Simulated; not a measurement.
MgInGaO₄ in space group R3m (No. 160; Pearson symbol hR7) at seven volumes, r²SCAN (plane waves, PAW), shape and atoms relaxed at each. One row is withheld.

```tsv
V (Å³/atom)	P (GPa)	gap on the k-mesh (eV)
10.569	19.44	3.33
10.917	11.90	3.14
11.266	5.48	2.95
11.614	0.00	2.77
11.963	-4.66	2.58
12.311	?	?
12.660	-11.99	2.23
```

**Question.** Fit the shown pressures and predict the withheld one.

**Answer.** P = (3/2)B₀(x^(7/2) − x^(5/2))[1 + (3/4)(B′ − 4)(x − 1)] with x = (V₀/V)^(2/3). Least squares on the six rows gives V₀ = 11.615 Å³/atom, B₀ = 168 GPa, B′ = 4.35. At V = 12.311, x = 0.9619 and P = -8.62 GPa. The run itself gave -8.63 GPa.

**Question.** Do the same for the gap.

**Answer.** A parabola in y = ln(V/V₀) gives E_g = 2.77 + (-6.1)y + (-1)y² eV; at y = 0.0582 that is 2.41 eV. The run gave 2.40 eV.

The cell is a constructed one: a structure type filled with these elements; neither database checked (COD, Materials Project) lists it. Its standing as an ambient phase is unchecked. The r²SCAN relaxation kept the symmetry of its start; its stability against distortions is not shown here. Scalar-relativistic: spin–orbit coupling is off unless named, which matters more the heavier the elements.

Potentials: the earlier of the program's two PAW sets. The files were generated under PBE; for other functionals the program regenerates the frozen cores, and for LDA and PBEsol the local potential too.
